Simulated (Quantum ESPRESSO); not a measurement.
```
KF2H
1.0
   -2.79946     2.79946     3.35283
    2.79946    -2.79946     3.35283
    2.79946     2.79946    -3.35283
K H F
2 2 4
Direct
  0.75000   0.75000   0.00000
  0.25000   0.25000   0.00000
  0.50000   0.00000   0.50000
  0.00000   0.50000   0.50000
  0.36099   0.86099   0.22198
  0.63901   0.13901   0.77802
  0.86099   0.63901   0.50000
  0.13901   0.36099   0.50000
```
The cell was made here from a computed Materials Project entry: F5 and its equivalents moved by 0.04 Å along (0.71, 0.71, 0.00), space group kept. The parent is KHF2 in I4/mcm; whether this form has been observed was not checked. Stability against distortions was not tested.

A lattice sum over point charges, one formal value an element (K +1, H +1, F -1), with no Sternheimer factor, costs far less than a self-consistent run. Taken along the main axis of each site's self-consistent tensor, it gives:

| site | V along that axis, point charges (a.u.) |
|---|---|
| H (atoms 3, 4) | -0.431 |
| F (atoms 5, 6, 7, 8) | 0.187 |

Question: How do the values of a PBE PAW density (pw.x of a modified build of Quantum ESPRESSO, JTH datasets) with the all-electron reconstruction of Petrilli and co-workers compare?

Answer: 
| site | Vzz, PAW (a.u.) | PAW over point charges |
|---|---|---|
| H | 0.151 | -0.4 |
| F | 0.925 | 5.0 |
Along that axis the sign differs on H.  Cores are frozen. Against all-electron runs on small test molecules, this scheme's |Vzz| missed by −3 to +1 % on H, −6 to +4 % (−29 % in KF) on F.
